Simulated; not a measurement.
With plane-wave PAW r²SCAN, InMo2C in the hexagonal phase (P6_3/mmc; In on 2d, Mo on 4f, C on 2a) relaxes to a = 3.112 Å, c = 13.954 Å. In has 12 nearest neighbours from 2.97 Å (anticuboctahedral); C has 6 nearest neighbours from 2.12 Å (octahedral). Its formation energy from the elements is -0.022 eV/atom, with no fitted shifts.

Electronic character: metallic (no gap). Gap from r²SCAN with spin–orbit coupling: none (metallic).

The bulk modulus is 180 GPa. The relaxed-ion elastic constants in GPa are C11 = 283, C12 = 99.6, C13 = 137, C33 = 313, C44 = 91.8. The elastic constants imply a Debye temperature near 425 K. Bader charges are In -0.13, Mo +0.81, C -1.49 e.

The start of the workflow was typed in or built on a structure type; neither database checked (COD, Materials Project) lists it. Its standing as an ambient phase is unchecked. Symmetry was held in the r²SCAN relaxation; its stability against distortions is not shown here. The run is not spin-polarised. As this level gives no gap, shear constants depend on the k-mesh and smearing (Fermi–Dirac, 0.1 eV here). The references are the lowest solids computed at this level, not always the standard phases. Spin–orbit coupling is left out wherever it is not named.

Potentials: the earlier of the program's two PAW sets. The files were generated under PBE; for other functionals the program regenerates the frozen cores, and for LDA and PBEsol the local potential too.
